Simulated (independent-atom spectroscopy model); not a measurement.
Ta₂B₂Os: electron backscattering and penetration

Material: Ta₂B₂Os, density 15.792 g/cm³ (from a DFT-relaxed cell). Monte Carlo simulation with 6000 electron tracks, free-atom Dirac elastic cross sections and the Joy-Luo stopping power; no straggling, secondaries or channelling.

Input settings:

```yaml
task: "sem"
elements: ["Ta", "B", "Os"]
counts: [2, 2, 1]
density: 15.792   # g/cm^3
beam_energy: [10, 15, 25]   # keV
tilt: 70   # deg
```

Beam tilt 70° from the normal.

| beam (keV) | backscatter coefficient | mean exit energy / beam energy | depth holding 99 % of tracks (nm) | median deposition depth (nm) | radius holding 90 % of exits (nm) |
| --- | --- | --- | --- | --- | --- |
| 10 | 0.67 | 0.84 | 190 | 46 | 110 |
| 15 | 0.68 | 0.85 | 350 | 88 | 190 |
| 25 | 0.69 | 0.86 | 800 | 200 | 400 |

Run: 0.91 s of CPU time on 1 thread of Intel(R) Xeon(R) Processor @ 2.60GHz (shared host), peak memory 0.87 GiB.
